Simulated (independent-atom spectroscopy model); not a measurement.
Line intensities are computed for a thin foil, without absorption or detector efficiency. Only a fixed set of main lines is modelled (Kα, Kβ; from Sc Lℓ, Lη, Lα, Lβ1-4,6,15, Lγ1-3; from Gd Mα and Mβ, which are rough), and Siegbahn partners within 80 eV are merged at their weighted mean. Lines under 0.5 % are left out. Conditions: 80 keV beam, spectrum up to 40 keV.

Task: Every element of the compound shows at least one peak. Which elements are present, and in what ratio?

```tsv
energy (keV)	relative intensity
2.503	3.7
2.660	1.1
2.838	100.0
2.990	37.0
3.062	8.5
3.087	0.69
3.172	8.1
3.329	3.1
3.553	1.5
4.633	3.4
5.146	1.0
5.228	84.5
5.722	36.6
5.723	5.5
5.829	8.2
5.893	0.77
6.090	13.9
6.604	6.2
6.894	3.2
21.020	7.9
21.177	15.0
23.809	4.0
24.299	0.68
36.847	2.0
37.361	3.6
```

In this model the signal per atom, relative to the largest, is 1.00 for the peak at 2.838, 0.845 for the peak at 5.228.

Result: NdPd. Assignments: 2.503 Pd Lℓ, 2.660 Pd Lη, 2.838 Pd Lα1,2, 2.990 Pd Lβ1, 3.062 Pd Lβ3,4, 3.087 Pd Lβ6, 3.172 Pd Lβ2,15, 3.329 Pd Lγ1, 3.553 Pd Lγ2,3, 4.633 Nd Lℓ, 5.146 Nd Lη, 5.228 Nd Lα1,2, 5.722 Nd Lβ1, 5.723 Nd Lβ4, 5.829 Nd Lβ3, 5.893 Nd Lβ6, 6.090 Nd Lβ2,15, 6.604 Nd Lγ1, 6.894 Nd Lγ2,3, 21.020 Pd Kα2, 21.177 Pd Kα1, 23.809 Pd Kβ1,3, 24.299 Pd Kβ2, 36.847 Nd Kα2, 37.361 Nd Kα1. Intensity over signal per atom gives Pd 100.0/1.00 ≈ 100, Nd 84.5/0.845 ≈ 100, in the ratio 1 : 1.
